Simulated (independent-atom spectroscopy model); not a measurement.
# SmO: electron backscattering and penetration

Material: SmO, density 8.672 g/cm³ (from a cell in the Crystallography Open Database). Monte Carlo simulation with 6000 electron tracks, free-atom Dirac elastic cross sections and the Joy-Luo stopping power; no straggling, secondaries or channelling.

Input settings:

```yaml
task: "sem"
elements: ["Sm", "O"]
counts: [1, 1]
density: 8.672   # g/cm^3
beam_energy: [3, 15, 20]   # keV
tilt: 30   # deg
```

Beam tilt 30° from the normal.

```
beam (keV)  backscatter coefficient  mean exit energy / beam energy  depth holding 99 % of tracks (nm)  median deposition depth (nm)  radius holding 90 % of exits (nm)
         3                     0.41                            0.72                                 64                            17                                 32
        15                     0.45                            0.76                                680                           190                                360
        20                     0.47                            0.76                               1100                           300                                590
```

Run: 1.3 s of CPU time on 1 thread of Intel(R) Xeon(R) Processor @ 2.60GHz (shared host), peak memory 0.87 GiB.
